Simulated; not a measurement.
What DFT gives for YSi

```
Si Y
1.0
     3.65254    0.00000    0.00000
     0.00000    3.65254    0.00000
     0.00000    0.00000    3.65254
Si Y
1 1
Cartesian
  1.8263 1.8263 1.8263
  0.0000 0.0000 0.0000
```

Single point with r2SCAN, no spin polarisation. Cutoff 500 eV, PAW datasets, 9×9×9 Γ-centred k mesh, fermi-dirac filling (width 0.0186 eV).

Charges: Bader charges in e: Y +1.61, Si -1.61. In the mean Y gives up most and Si takes most.
At the Fermi level: It is a metal, with about 1.9 states/eV a cell as the mean within 0.25 eV of the Fermi level, mostly Si p (47 %) and Y d (42 %).
Contacts: Si–Y at 3.16 Å: least valence density 0.15 e/Å³ and ELF 0.20 there. Si–Si at 3.65 Å: least valence density 0.12 e/Å³ and ELF 0.40 there. Y–Y at 3.65 Å: least valence density 0.07 e/Å³ and ELF 0.12 there. Both are smooth PAW fields, read partly inside the augmentation spheres.
Stress: The pressure is -5.6 GPa (compression positive), so with the atoms held at these fractions the cell would first shrink.

Origin: a known structure type with other elements, at an estimated volume, so it need not be a known compound.

The run behind this (2 atoms in its input) took 12 s on one thread (processor not recorded). The program was a development build.
